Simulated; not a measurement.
Values for one crystal, relaxed and computed with plane-wave PAW PBE; other levels are named.

```yaml
volume_per_atom: 11.58 Å³
electronic_character: metallic (no gap)
Formation energy from the elements (no fitted shifts): -0.38 eV/atom
Density of states at the Fermi level: 1.2 states/eV per atom (mean over ±0.08 eV)
Bulk modulus (Birch–Murnaghan fit): 143 GPa
Pressure derivative B′: 3.7
```

Question: Which compound is it?
A) TiSi2, P6/mmm (Ti on 1a, Si on 2d)
B) BP, CsCl type
C) YbB2, P6/mmm (Yb on 1a, B on 2d)
D) TaGe, P6/mmm (Ta on 3f, Ge on 1a, Ge on 2d)

Answer: C, YbB2, P6/mmm (Yb on 1a, B on 2d)

The workflow started from an entry of the Crystallography Open Database (COD). Its standing as an ambient phase is unchecked. Symmetry was held in the PBE relaxation; whether a distortion lowers the energy is not shown. The workflow began spin-polarised and lost its moments. The cell computed holds one magnetic atom, so no antiferromagnetic order was within reach. The 4f shell is in the valence. No Hubbard U is applied. The references are the lowest solids computed at this level, not always the standard phases. Spin–orbit coupling is left out wherever it is not named.

Potentials: the later of the program's two PAW sets.
